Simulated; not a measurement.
Given:

NiC (rock salt, Fm-3m), a = 4.0201 Å, b = 4.0201 Å, c = 4.0201 Å, α = 90.00°, β = 90.00°, γ = 90.00°; the cell used has 2 atoms.

This is the PBEsol-relaxed structure.

### Question
All from PBEsol in a plane-wave PAW code, unless another level is named. Give the highest zone-centre frequency.

### Answer
101 cm⁻¹.

### Question
Predict the Poisson's ratio.

### Answer
0.40.

The start of the workflow was typed in or built on a structure type; neither database checked (COD, Materials Project) lists it. Whether it is the stable phase at ambient conditions was not checked. The cell was relaxed with PBEsol under the symmetry of its start; its stability against distortions is not shown here. The workflow began spin-polarised and lost its moments. Its formation energy is positive at this level, so the cell may be metastable or incomplete. As this level gives no gap, phonon frequencies hold no LO–TO term and depend on the k-mesh and smearing (Fermi–Dirac, 0.1 eV here).

Potentials: the earlier of the program's two PAW sets. The files were generated under PBE; for other functionals the program regenerates the frozen cores, and for LDA and PBEsol the local potential too.
